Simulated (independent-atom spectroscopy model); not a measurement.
Calculated thin-foil intensities (RBEB ionisation, xraylib yields and rates) for an ideal detector. Only a fixed set of main lines is modelled (Kα, Kβ; from Sc Lℓ, Lη, Lα, Lβ1-4,6,15, Lγ1-3; from Gd Mα and Mβ, which are rough), and Siegbahn partners within 80 eV are merged at their weighted mean. Lines under 0.5 % are left out. Conditions: 200 keV beam, spectrum up to 20 keV.

Q: Every element of the compound shows at least one peak. Which elements are present, and in what ratio?

```csv
energy (keV),relative intensity
2.422,100.0
2.525,51.0
5.177,3.2
5.817,0.93
5.843,77.3
6.438,5.1
6.457,34.3
6.571,7.4
6.617,0.73
6.844,12.9
7.484,5.9
7.784,3.0
9.419,3.2
10.731,6.1
10.839,53.7
11.712,0.56
12.480,0.79
12.691,2.7
12.976,11.6
13.024,20.5
13.211,2.9
15.248,4.2
15.582,0.69
15.709,0.81
```

In this model the signal per atom, relative to the largest, is 1.00 for the peak at 2.422, 0.580 for the peak at 5.843.

A: Eu₄Bi₃. Assignments: 2.422 Bi Mα1,2, 2.525 Bi Mβ, 5.177 Eu Lℓ, 5.817 Eu Lη, 5.843 Eu Lα1,2, 6.438 Eu Lβ4, 6.457 Eu Lβ1, 6.571 Eu Lβ3, 6.617 Eu Lβ6, 6.844 Eu Lβ2,15, 7.484 Eu Lγ1, 7.784 Eu Lγ2,3, 9.419 Bi Lℓ, 10.731 Bi Lα2, 10.839 Bi Lα1, 11.712 Bi Lη, 12.480 Bi Lβ6, 12.691 Bi Lβ4, 12.976 Bi Lβ2,15, 13.024 Bi Lβ1, 13.211 Bi Lβ3, 15.248 Bi Lγ1, 15.582 Bi Lγ2, 15.709 Bi Lγ3. Intensity over signal per atom gives Bi 100.0/1.00 ≈ 100, Eu 77.3/0.580 ≈ 130, in the ratio 3 : 4.
